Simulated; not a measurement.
BeBr₂:
```
CELL_PARAMETERS angstrom
     -3.24068     5.94846     2.79332
      3.24068    -5.94846     2.79332
      3.24068     5.94846    -2.79332
ATOMIC_POSITIONS crystal
  Be 0.25000 0.25000 0.00000
  Be 0.75000 0.75000 0.00000
  Br 0.10095 0.18531 0.28626
  Br 0.89905 0.81469 0.71374
  Br 0.39905 0.68531 0.08436
  Br 0.60095 0.31469 0.91564
```

Relaxed with PBE. Special points in fractions of this cell's reciprocal vectors: Γ (0.000, 0.000, 0.000); X (0.500, -0.500, 0.500); F0 (0.324, -0.324, 0.676); Σ0 (-0.324, 0.324, 0.324); Λ0 (0.305, 0.305, -0.305); G0 (0.695, -0.305, 0.305); R (0.000, 0.500, 0.000); W (0.250, 0.250, 0.250); S (0.500, 0.000, 0.000); T (0.000, 0.000, 0.500).

### Question
List the band energies nearest the valence-band maximum at these points for PBE in a plane-wave PAW code.

### Answer
In eV from the valence-band maximum; about four levels below and three above (degenerate sets whole), none deeper than 8.9 eV; points with the same levels are listed once.

```
k                     below                above
--  -----------------------  -------------------
Γ   -0.57 -0.48 -0.47 -0.10       5.16 5.97 6.93
X   -0.97 -0.66 -0.59 -0.06       6.12 6.34 6.48
F0  -0.81 -0.70 -0.67 -0.01       6.16 6.61 6.82
Λ0  -0.89 -0.52 -0.29 -0.25       5.92 6.72 6.93
R   -0.55 -0.55 -0.26 -0.26  6.38 6.38 6.95 6.95
W   -0.56 -0.56 -0.26 -0.26  6.45 6.45 6.78 6.78
S   -0.72 -0.72 -0.21 -0.21  6.28 6.28 7.29 7.29
T    -0.96 -0.66 -0.60 0.00       6.38 6.48 6.81
```

Space group Ibam. The workflow started from a Materials Project entry (that database holds measured and hypothetical structures alike); the Crystallography Open Database files this formula in space group No. 72, but the cells were not matched. Its standing as an ambient phase is unchecked. The cell was relaxed with PBE under the symmetry of its start; its stability against distortions is not shown here. The volume lies over 15 % above that of the usual cell of this phase: another minimum, or an error of the functional. A crystal of weakly bound chains computed without a dispersion correction: the cell and the soft elastic constants depend strongly on that. Scalar-relativistic: spin–orbit coupling is off unless named, which matters more the heavier the elements.

Potentials: the later of the program's two PAW sets.
